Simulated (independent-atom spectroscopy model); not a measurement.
Calculated for a thin film: kinematic factor at the mean atomic weight, Rutherford cross section in the laboratory frame with L'Ecuyer screening, area = atoms × cross section. Energy loss, isotope splitting and nuclear resonances are left out, resolution is ideal, and atoms about as light as the ion give no peak. Conditions: 2 MeV ⁴He ions, scattering angle 160°.

Q: Which composition gives this spectrum?

```
energy (keV)  relative intensity
         442               0.079
        1796                14.9
        1847               100.0
```

In this model the signal per atom, relative to the largest, is 0.00316 for the peak at 442, 0.594 for the peak at 1796, 1.00 for the peak at 1847.

A. NdBPt₂
B. Nd₂B₃Pt₆
C. NdBPt₃
D. NdBPt₄

A: D. Assignments: 442 B, 1796 Nd, 1847 Pt. Intensity over signal per atom gives B 0.079/0.00316 ≈ 25, Nd 14.9/0.594 ≈ 25, Pt 100.0/1.00 ≈ 100, in the ratio 1 : 1 : 4.
